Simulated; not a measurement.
With HSE06 in a plane-wave PAW code, CdTe in the hexagonal phase (P6_422; Cd on 3c, Te on 3d) relaxes to a = 4.570 Å, c = 10.420 Å.

It is gapped at this level: 0.87 eV (indirect). The valence maximum lies at A and the conduction minimum at Γ.

Bader charges are Cd +0.65, Te -0.65 e.

The workflow started from a Materials Project entry (that database holds measured and hypothetical structures alike); the Crystallography Open Database copy checked does not list it. It is not the phase usual at ambient conditions (space group No. 216). Symmetry was held in the HSE06 relaxation; whether a distortion lowers the energy is not shown. The hybrid was solved on a coarse mesh, the path and, where they were found, the r²SCAN edge points; its band edges are the extreme levels among these. Point labels and valley counts follow the cell and symmetry of the run, lower than the named group. Spin–orbit coupling is left out wherever it is not named.

Potentials: the later of the program's two PAW sets.
